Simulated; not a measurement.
# How far is this Na6In from the hull?

Theory: DFT PBE, scalar-relativistic, plane waves, PAW. Settings: cutoff 420 eV, Γ-centred meshes spaced at most about 0.3 Å⁻¹, and about 0.25 Å⁻¹ or finer for metals (2π included), Gaussian smearing. No spin polarisation.

Energies over the elements count from the elements' standard structures at the same level, with no fitted energy shifts.

Temperature and zero-point effects are left out.

The competitors are the elements and 5 reference phases of this chemical system (from databases or known types: Na2In, Na3In, NaIn, NaIn2, NaIn3), relaxed at the same level; other known phases may be missing.

The candidate was reached from: Zn6Mo type (Fm-3m).

```xyz
7
Lattice="0.0000 4.9677 4.9677 4.9677 0.0000 4.9677 4.9677 4.9677 0.0000" Properties=species:S:1:pos:R:3 pbc="T T T"
Na    2.4839    2.4839    4.9677
Na    2.4839    4.9677    2.4839
Na    2.4839    2.4839    0.0000
Na    2.4839    0.0000    2.4839
Na    4.9677    2.4839    2.4839
Na    0.0000    2.4839    2.4839
In    0.0000    0.0000    0.0000
```

Question: Into what would it decompose?

Answer: Its formation energy is -0.001 eV/atom. The lowest competing mixture at this composition is this:

```tsv
phase	space group	source	share of atoms	ΔE_f (eV/atom)
Na	-	element	0.5714	-0.0014
Na2In	C222_1 (No. 20)	Materials Project	0.4286	-0.118
```

The lowest database cell of Na (-0.0014) lies slightly below the reference, hence the non-zero entry.

The mixture lies at -0.051 eV/atom, and the candidate lies 50 meV/atom above it (51 meV/atom from unrounded values). The candidate matches no cell in the subsets of the Crystallography Open Database and the Materials Project at hand. Checks: imaginary modes at Γ (to 37i cm⁻¹). So it is a saddle point, neither stable nor metastable.
